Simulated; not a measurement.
**Quadrupolar parameters in Si₂P₄SO₁₃**

The cell is a COD entry, relaxed with PBE at fixed cell and then changed (atom 18 (O) replaced by S, ions relaxed).

```
CELL_PARAMETERS angstrom
4.30420 0.00000 0.00000
0.00000 7.15050 0.00000
-1.50298 0.00000 6.11675
ATOMIC_POSITIONS crystal
Si 0.49607 0.49939 0.49549
Si 0.51995 0.01738 0.00970
P 0.87906 0.61083 0.18340
P 0.12171 0.11589 0.31861
P 0.11741 0.38352 0.81888
P 0.85178 0.89503 0.66523
O 0.61467 0.49544 0.24460
O 0.36682 0.99101 0.25058
O 0.39141 0.48194 0.75070
O 0.65225 0.03604 0.75892
O 0.77169 0.80644 0.10976
O 0.28087 0.29376 0.41172
O 0.24656 0.19812 0.91778
O 0.67580 0.72173 0.56280
O 0.16461 0.63142 0.37625
O 0.81927 0.15925 0.14044
O 0.83453 0.36940 0.62188
S 0.22598 0.79560 0.86580
O 0.98398 0.48528 0.00288
O 0.98560 0.01253 0.49460
```

Atoms are numbered from 1 in the order listed; like atoms form one site, named after its first atom.

Computed with an electronic-structure code: DFT, PBE, plane waves and PAW (field gradients read without the response of the frozen cores, which leaves them typically 4 to 6 % off), scalar-relativistic, 420 eV cutoff, Γ-centred 5×3×4 k-points, Fermi–Dirac smearing 0.02 eV.

Conventions: |V_zz| ≥ |V_yy| ≥ |V_xx|, η = (V_xx − V_yy)/V_zz, C_Q = eQV_zz/h. ν_Q = 3|C_Q|/[2I(2I − 1)].

O-17: I = 5/2, Q = -25.58 mb; ³³S: I = 3/2, Q = -69.40 mb. Nuclear quadrupole moments: year-2017 set (Pyykkö).

| site | atoms (order as listed) | first shell | C_Q (MHz) | η | ν_Q (MHz) |
| --- | --- | --- | --- | --- | --- |
| O7 | 7 | 1 P at 1.53 Å, 1 Si at 1.77 Å, angle 127° | -7.41 | 0.46 | 1.11 |
| O8 | 8 | 1 P at 1.52 Å, 1 Si at 1.80 Å, angle 126° | -7.28 | 0.54 | 1.09 |
| O9 | 9 | 1 P at 1.52 Å, 1 Si at 1.77 Å, angle 132° | -8.10 | 0.39 | 1.21 |
| O10 | 10 | 1 P at 1.53 Å, 1 Si at 1.81 Å, angle 128° | -7.11 | 0.48 | 1.07 |
| O11 | 11 | 1 P at 1.51 Å, 1 Si at 1.88 Å, angle 163° | -8.51 | 0.16 | 1.28 |
| O12 | 12 | 1 P at 1.50 Å, 1 Si at 1.75 Å, angle 173° | -8.59 | 0.19 | 1.29 |
| O13 | 13 | 1 P at 1.51 Å, 1 Si at 1.75 Å, angle 159° | -8.68 | 0.19 | 1.30 |
| O14 | 14 | 1 P at 1.51 Å, 1 Si at 1.77 Å, angle 169° | -8.60 | 0.19 | 1.29 |
| O15 | 15 | 1 P at 1.52 Å, 1 Si at 1.73 Å, angle 136° | -7.54 | 0.31 | 1.13 |
| O16 | 16 | 1 P at 1.53 Å, 1 Si at 1.69 Å, angle 131° | -7.79 | 0.42 | 1.17 |
| O17 | 17 | 1 P at 1.52 Å, 1 Si at 1.75 Å, angle 139° | -8.15 | 0.40 | 1.22 |
| S | 18 | 1 P at 1.93 Å, 1 Si at 2.10 Å, angle 109° | -29.0 | 0.87 | 14.5 |
| O19 | 19 | 2 P at 1.59–1.60 Å, angle 172° | -11.1 | 0.02 | 1.66 |
| O20 | 20 | 2 P at 1.56–1.58 Å, angle 176° | -10.4 | 0.08 | 1.57 |

At O12, O13, O14, O19 and O20 V_zz points along the line of its two bonds (within 5°) in each case. At O11 V_zz points along the shorter of its two bonds, to P (within 6°).

Si, P have no stable isotope with a ground-state quadrupole moment in the table, so these sites are left out.

The substituted crystal keeps its parent's cell, where the PBE pressure is 17 GPa, so with PBE the cell would grow if it were relaxed.

Timing: the run behind this (20 atoms in its input) took 4.6 min of wall time on one thread of Intel Xeon Platinum 8375C (Ice Lake), with a peak memory of 0.74 GiB. The command was `dft run input.yaml --threads 1 --pin off --max-ram 3072MiB --backend cpu --events-out ev --progress --plain --runs-dir out`. The host was shared, and the program was a development build.
